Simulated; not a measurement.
# Se started on a N site next to a Si vacancy in β-Si3N4, 41 atoms, charge −1

These are results of an electronic-structure code, DFT, PBEsol, PAW, plane waves, not measurements.

Command:

```sh
dft run in.yaml --threads 2 --pin off --max-ram 30400MiB --runs-dir r --events-out ev --progress --plain --backend cuda --devices 0, --max-vram 18GiB
```

The input less its lattice and atoms (starting moments on atoms near the defect: 2 μB in all):

```yaml
crystal:
  symmetry: { detect: false }
kpoints:
  mp_grid: { grid: [1, 1, 1], shift: [0.25, 0.25, 0.25] }
hamiltonian:
  xc: pbesol
total_charge: -1
magnetization:
  spin_polarized: true
scf:
  occupations: { method: fermi_dirac, width: 0.01 }
relax:
  f_tol: 0.03
  max_steps: 80
  escape_saddle: false
  adjacent_minimum: "off"
output:
  forces: true
  eigenvalues: true
  populations: true
  charged_corrections: { epsilon: 8 }
  write_density: true
  write_potential: true
  elf: true
  volumetric_format: npy
```

Start:

```xyz
41
Lattice="7.6247 0.0000 0.0000 -3.8124 6.6032 0.0000 0.0000 0.0000 8.7313" Properties=species:S:1:pos:R:3 pbc="T T T"
Si   -1.6161    5.0697    0.6989
Si   -1.5871    5.0351    3.6049
Si   -1.5793    5.0482    6.5358
Si    0.2235    2.6723    0.7260
Si    0.2780    2.6575    3.6097
Si    0.2424    2.6581    6.5630
Si    1.3684    5.4168    0.7369
Si    1.3763    5.4350    6.5523
Si    5.4345    1.5145    2.2007
Si    5.4138    1.5342    5.0875
Si    5.4289    1.5377    7.9812
Si    3.5919    3.9363    2.2017
Si    3.5906    3.9238    5.0566
Si    3.6364    3.9004    8.0122
Si    2.4143    1.1519    2.1735
Si    2.4112    1.1342    5.0694
Si    2.4392    1.1679    8.0371
N     0.0282    4.4120    0.6937
N     0.0174    4.3918    3.6000
N    -0.0193    4.3875    6.5826
N     3.8088    2.1944    2.2127
N     3.8168    2.2353    5.1140
N     3.7859    2.2295    8.0138
N     2.4351    0.1515    0.7152
N     2.4309    0.1913    3.6323
N     2.4057    0.1830    6.5276
N     6.2704    1.9783    0.7320
N     6.2573    1.9827    3.6320
N     6.2856    1.9684    6.5243
N     2.7935    4.4169    0.7246
N     2.7952    4.4594    6.5636
N     1.4519    6.3903    2.1336
N     1.3850    6.3712    5.1339
N     1.3973    6.4289    8.0067
N    -2.4665    4.6188    2.1703
N    -2.4234    4.6321    5.0927
N    -2.4675    4.6373    8.0073
N     1.0227    2.1542    2.1548
N     1.0421    2.1790    5.1178
N     1.0257    2.2299    8.0136
Se    2.7825    4.4269    3.6497
```

Steps:

```csv
step,energy less the first (eV),largest force component (eV/Å)
start,0.000,21.685
1,-7.154,7.818
2,-9.337,3.065
3,-10.047,1.531
4,-10.214,0.425
5,-10.239,0.081
6,-10.240,0.038
7,-10.241,0.017
```

A structure on the way, about -10.21 eV from the start:

```
Si N Se
1.0
     7.62472    0.00000    0.00000
    -3.81236    6.60320    0.00000
     0.00000    0.00000    8.73130
Si N Se
17 23 1
Direct
  0.17786 0.76405 0.08235
  0.18083 0.76337 0.41604
  0.17756 0.76339 0.74992
  0.23476 0.40397 0.08315
  0.22481 0.39155 0.41660
  0.23399 0.40332 0.74940
  0.59609 0.82760 0.08265
  0.59562 0.82683 0.75001
  0.82551 0.22703 0.24844
  0.82498 0.22613 0.58392
  0.83004 0.23084 0.91646
  0.77150 0.59341 0.23951
  0.77111 0.59345 0.59253
  0.77050 0.59209 0.91626
  0.41002 0.16907 0.24956
  0.41004 0.16869 0.58296
  0.40966 0.17119 0.91616
  0.33596 0.66271 0.08129
  0.31224 0.64016 0.41848
  0.33546 0.66206 0.75232
  0.66971 0.33678 0.25118
  0.66923 0.33625 0.58195
  0.66985 0.33173 0.91679
  0.33395 0.02694 0.08207
  0.33242 0.02634 0.41608
  0.33436 0.02626 0.75063
  0.97676 0.31009 0.08248
  0.96500 0.28871 0.41630
  0.97584 0.30983 0.75012
  0.69965 0.66756 0.07735
  0.69927 0.66700 0.75510
  0.66559 0.97936 0.23392
  0.66575 0.97774 0.59786
  0.67302 0.96886 0.91606
  0.03234 0.70346 0.24895
  0.03196 0.70274 0.58310
  0.03230 0.69968 0.91603
  0.29690 0.31853 0.24876
  0.29584 0.31691 0.58405
  0.30000 0.32330 0.91626
  0.67759 0.74949 0.41617
```

End:

```xyz
41
Lattice="7.6247 0.0000 0.0000 -3.8124 6.6032 0.0000 0.0000 0.0000 8.7313" Properties=species:S:1:pos:R:3 pbc="T T T"
Si   -1.5588    5.0451    0.7214
Si   -1.5458    5.0430    3.6339
Si   -1.5578    5.0433    6.5481
Si    0.2532    2.6723    0.7284
Si    0.2218    2.5927    3.6359
Si    0.2522    2.6695    6.5424
Si    1.3891    5.4669    0.7190
Si    1.3899    5.4629    6.5498
Si    5.4294    1.4968    2.1669
Si    5.4303    1.4924    5.1010
Si    5.4532    1.5251    8.0009
Si    3.6134    3.9199    2.0824
Si    3.6150    3.9174    5.1855
Si    3.6248    3.9030    8.0001
Si    2.4839    1.1163    2.1787
Si    2.4835    1.1148    5.0912
Si    2.4704    1.1329    8.0005
N     0.0319    4.3815    0.7100
N    -0.0802    4.2322    3.6438
N     0.0316    4.3790    6.5650
N     3.8256    2.2187    2.1826
N     3.8268    2.2146    5.0910
N     3.8469    2.1880    8.0018
N     2.4387    0.1780    0.7153
N     2.4331    0.1758    3.6345
N     2.4420    0.1763    6.5547
N     6.2734    2.0323    0.7196
N     6.2611    1.8908    3.6349
N     6.2722    2.0293    6.5499
N     2.7862    4.4079    0.6647
N     2.7875    4.4061    6.6041
N     1.3574    6.4525    2.0565
N     1.3643    6.4450    5.2079
N     1.4335    6.4028    7.9990
N    -2.4393    4.6415    2.1702
N    -2.4380    4.6399    5.0978
N    -2.4173    4.6164    7.9997
N     1.0579    2.1164    2.1742
N     1.0575    2.1133    5.0967
N     1.0606    2.1491    8.0005
Se    2.2672    4.9426    3.6353
```

The calculation finished and met its thresholds.

Time: 24 s of wall time on one NVIDIA H100 with 2 processor threads, on a host shared with other runs; peak host memory 1.3 GiB.

(1) How much energy did the relaxation gain, and which atom moved most?

The moment started at 2 μB and ended at 2.0 μB; no other spin state is shown. The one k point has no symmetry partners, which can distort the end along one axis.

Results:

(1) 10.24 eV in 7 steps, from a start with small random displacements; atom 41 (Se) moved 0.73 Å, the median atom 0.06 Å (drift of the whole cell removed).
